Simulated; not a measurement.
TaGe$_{2}$P$_{4}$:
```yaml
crystal:
  lattice:
    - [3.62131, 0.00000, 0.00000]
    - [-1.81066, 3.13615, 0.00000]
    - [0.00000, 0.00000, 46.00000]
  atoms:
    - { symbol: P, position: [0.33333, 0.66667, 0.39510] }
    - { symbol: Ge, position: [0.66667, 0.33333, 0.41816] }
    - { symbol: P, position: [0.66667, 0.33333, 0.46895] }
    - { symbol: Ta, position: [0.00000, 0.00000, 0.50000] }
    - { symbol: P, position: [0.66667, 0.33333, 0.53105] }
    - { symbol: Ge, position: [0.66667, 0.33333, 0.58184] }
    - { symbol: P, position: [0.33333, 0.66667, 0.60490] }
```
Free-standing layer in the xy plane with vacuum along z and no interaction between images.

Relaxed with PBE.

All from PBE in a plane-wave PAW code, unless another level is named. Give the electronic character.

metallic.

Predict the gap with spin–orbit coupling.

none.

Give the work function.

5.32 eV.

Space group P-6m2 (MA2Z4 (prismatic core, outer Z over the empty site)-type). The layer was typed in or built on a layer type; whether it exists free-standing was not checked. The cell was relaxed with PBE under the symmetry of its start; its stability against distortions is not shown here. The workflow began spin-polarised and lost its moments. The cell computed holds one magnetic atom, so no antiferromagnetic order was within reach. Scalar-relativistic: spin–orbit coupling is off unless named, which matters more the heavier the elements.

Potentials: the later of the program's two PAW sets.
